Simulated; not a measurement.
### Question
Free-standing sheets of PtS2, 1T layer and SnSe, puckered layer are relaxed with DFT-LDA with PAW potentials. Aligned at the vacuum level, what band offsets and what type of junction result?

### Answer
PtS2: VBM -6.53, CBM -4.77 eV; SnSe: VBM -4.26, CBM -3.69 eV. Valence offset 2.26 eV (SnSe higher), conduction offset 1.09 eV (PtS2 lower): type III (broken gap).

Natural alignment of Kohn–Sham levels: no interface dipole, strain or quasiparticle shift. The SnSe layer relaxed to an almost square cell (4.192 by 4.194 Å) in which the in-plane polar distortion has nearly vanished; its band edges belong to that structure.

All cells were relaxed under the symmetry of their starts (and spin orders); stability against distortions was not tested throughout. Rows with no word on spin ran without spin polarisation. Spin–orbit coupling is left out wherever it is not named.

Potentials: the later of the program's two PAW sets.
